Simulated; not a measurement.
W$_{2}$CH$_{2}$O$_{2}$:
```xyz
7
Lattice="2.9724 0.0000 0.0000 -1.4862 2.5742 0.0000 0.0000 0.0000 41.0000" Properties=species:S:1:pos:R:3 pbc="T T F"
H      0.0000     0.0000    16.8000
O      0.0000     0.0000    17.7873
W      1.4862     0.8581    19.2359
C      0.0000     0.0000    20.5000
W      0.0000     1.7161    21.7641
O      0.0000     0.0000    23.2127
H      0.0000     0.0000    24.2000
```
The layer is periodic in x and y and isolated along z.

Relaxed with PBE.

Decompose the optical modes at Γ and say which are infrared and Raman allowed.

Point group -3m: 3A1g + 3A2u + 3Eg + 3Eu. Infrared: A2u, Eu. Raman: A1g, Eg.

Assign frequencies (DFPT, PBE in a plane-wave PAW code).

Eg 111, A1g 166, Eu 177, Eg 197, A1g 444, A2u 456, Eu 495, Eg 496, Eu 545, A2u 672, A1g 3326, A2u 3328 cm⁻¹.

Space group P-3m1 (M2XT2 MXene (hcp sites)-type). The layer was typed in or built on a layer type; whether it exists free-standing was not checked. The PBE relaxation kept the symmetry of its start; its stability against distortions is not shown here. The run is not spin-polarised. No Hubbard U is applied. As this level gives no gap, phonon frequencies hold no LO–TO term and depend on the k-mesh and smearing (Fermi–Dirac, 0.1 eV here). Scalar-relativistic: spin–orbit coupling is off unless named, which matters more the heavier the elements.

Potentials: the later of the program's two PAW sets.
